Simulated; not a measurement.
BiClO:
```
CELL_PARAMETERS angstrom
      3.90917     0.00000     0.00000
      0.00000     3.90917     0.00000
      0.00000     0.00000     8.16864
ATOMIC_POSITIONS crystal
  Bi 0.50000 0.00000 0.34349
  Bi 0.00000 0.50000 0.65651
  Cl 0.00000 0.50000 0.17285
  Cl 0.50000 0.00000 0.82715
  O  0.00000 0.00000 0.50000
  O  0.50000 0.50000 0.50000
```

Relaxed with PBE. Special points in fractions of this cell's reciprocal vectors: Γ (0.000, 0.000, 0.000); X (0.000, 0.500, 0.000); M (0.500, 0.500, 0.000); Z (0.000, 0.000, 0.500); R (0.000, 0.500, 0.500); A (0.500, 0.500, 0.500).

Problem. List the band energies nearest the valence-band maximum at these points for DFT-PBE with PAW potentials.

Solution. In eV from the valence-band maximum; about four levels below and three above (degenerate sets whole), none deeper than 8.9 eV; points with the same levels are listed once.

| k | below | above |
|---|---|---|
| Γ | -1.00 -1.00 -0.88 -0.64 | 2.77 3.39 5.25 5.25 |
| X | -0.81 -0.81 -0.08 -0.08 | 4.49 4.49 5.25 5.25 |
| M | -0.77 -0.77 -0.57 -0.57 | 3.98 3.98 5.59 5.59 |
| Z | -0.83 -0.83 -0.59 -0.45 | 2.62 2.96 5.21 5.21 |
| R | -0.71 -0.71 -0.07 -0.07 | 4.37 4.37 5.28 5.28 |
| A | -0.98 -0.98 -0.57 -0.57 | 4.23 4.23 5.73 5.73 |

Space group P4/nmm. The workflow started from an entry of the Crystallography Open Database (COD, 293 K). Its standing as an ambient phase is unchecked. Symmetry was held in the PBE relaxation; whether a distortion lowers the energy is not shown. A crystal of weakly bound layers computed without a dispersion correction: the cell and the soft elastic constants depend strongly on that. Spin–orbit coupling is left out wherever it is not named.

Potentials: the later of the program's two PAW sets.
